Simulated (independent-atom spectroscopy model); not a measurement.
## ScZn₁₂: calculated X-ray and electron spectroscopy data

Density 6.899 g/cm³ (from a cell in the Crystallography Open Database); formula mass 830 g/mol; mass fractions Sc 5.4 %, Zn 94.6 %.

**Photon attenuation.** Computed as the mass-weighted sum of elemental attenuation coefficients from the Elam tables.

```csv
hν (keV),μ/ρ (cm²/g),half-value layer (mm),photo (%),coherent (%),incoherent (%)
8.72,51.71,0.0194,96.5,3.4,0.1
28.7,13.19,0.0761,96.2,2.8,0.9
40,5.199,0.193,93.3,4.2,2.5
59.54,1.738,0.578,85.9,6.5,7.6
100,0.4844,2.07,64.3,9.5,26.2
140.5,0.2547,3.94,43.4,9.7,46.9
150,0.2302,4.36,39.3,9.5,51.1
200,0.1601,6.28,23.7,8.0,68.3
511,0.08349,12.0,3.2,2.5,94.4
633,0.07487,13.4,2.1,1.8,96.1
```

**Core-loss edges.** Simulated for a thin specimen: atoms × partial cross section (first Born approximation, Dirac-Hartree-Slater continuum), single scattering, no white lines or giant resonances. Listed are K, p, d and f edges from 35 to 3200 eV; where a pair is split by more than 0.35 of the window only the lower edge is given, and overlap of windows is ignored.

Conditions: 200 keV beam, collection semi-angle 20 mrad, window 100 eV.

```
edge (eV)  assignment  relative intensity  cross section (b)
       89     Zn M2,3               100.0              22700
      399     Sc L2,3                 3.8              10500
     1022     Zn L2,3                 6.0               1350
```

**Electron-excited X-ray lines.** Line intensities are computed for a thin foil, without absorption or detector efficiency. Only a fixed set of main lines is modelled (Kα, Kβ; from Sc Lℓ, Lη, Lα, Lβ1-4,6,15, Lγ1-3; from Gd Mα and Mβ, which are rough), and Siegbahn partners within 80 eV are merged at their weighted mean. Lines under 0.5 % are left out.

Conditions: 200 keV beam, spectrum up to 10 keV.

```tsv
energy (keV)	assignment	relative intensity
0.348	Sc Lℓ	0.83
0.396	Sc Lα1,2	0.91
0.884	Zn Lℓ	5.6
0.907	Zn Lη	2.0
1.012	Zn Lα1,2	100.0
1.035	Zn Lβ1	38.9
1.107	Zn Lβ3,4	5.2
4.089	Sc Kα1,2	8.7
4.460	Sc Kβ1,3	1.1
8.631	Zn Kα1,2	93.6
9.572	Zn Kβ1,3	12.8
```

**Photoelectron survey.** Peak areas are calculated for a homogeneous solid (computed cross sections, dipole angular factors, TPP-2M paths, tabulated binding energies of the elements, no chemical shifts). The TPP-2M gap parameter is set to 0, which shortens the paths if the solid is an insulator. At this photon energy non-dipole terms are ignored and TPP-2M is extrapolated. Listed are full shells bound by more than 14 eV, with kinetic energy above 150 eV and area above 1 % of the strongest (a doublet is listed only if both partners pass the cuts on binding and kinetic energy, and then whole if its stronger partner passes 1 %); Auger lines and the 2s levels of N, O and F are left out, and shallow levels are bands in real solids.

Conditions: photon energy 2984.3 eV, 54.7° between source and analyser.

```
binding energy (eV)  assignment  relative intensity
               88.6    Zn 3p3/2                15.3
               91.4    Zn 3p1/2                 8.1
              139.8       Zn 3s                13.1
              398.7    Sc 2p3/2                 1.9
              403.6    Sc 2p1/2                0.97
              498.0       Sc 2s                 2.5
             1021.8    Zn 2p3/2               100.0
             1044.9    Zn 2p1/2                52.4
             1196.2       Zn 2s                58.9
```
